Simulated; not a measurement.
Phonons of a relaxed structure of ScAl3 by density-functional perturbation theory (low response-accuracy setting, no LO–TO term) at Γ and zone-boundary points with q components 0 or ½ of the primitive reciprocal vectors. These are r2SCAN (plane waves to 500 eV, PAW, scalar-relativistic) values and carry that method's errors. Γ-centred k-mesh 10×10×10, Fermi–Dirac smearing 0.05 eV. The values are rounded to 5 cm⁻¹; in metals and narrow-gap cells they move by 10 % and more with mesh and smearing.

```
CELL_PARAMETERS angstrom
      4.08581     0.00000     0.00000
      0.00000     4.08581     0.00000
      0.00000     0.00000     4.08581
ATOMIC_POSITIONS crystal
  Sc 0.00000 0.00000 0.00000
  Al 0.50000 0.50000 0.00000
  Al 0.00000 0.50000 0.50000
  Al 0.50000 0.00000 0.50000
```

Space group Pm-3m (No. 221), Cu3Au type.

```tsv
q	wavenumbers (cm⁻¹; i marks imaginary)
Γ	0 (×3), 245 (×3), 270 (×3), 345 (×3)
X (½, 0, 0)	185 (×2), 195 (×2), 240, 245, 275, 285, 290 (×2), 325 (×2)
M (½, ½, 0)	175, 190 (×2), 230, 235, 255, 260 (×2), 260, 310, 320 (×2)
R (½, ½, ½)	155 (×2), 185 (×3), 245 (×3), 280, 355 (×3)
```

No instability shows at these points (nothing beyond 15i cm⁻¹, the threshold used here). Other wavevectors were not sampled, so this does not prove stability.

No spin polarisation in the result.
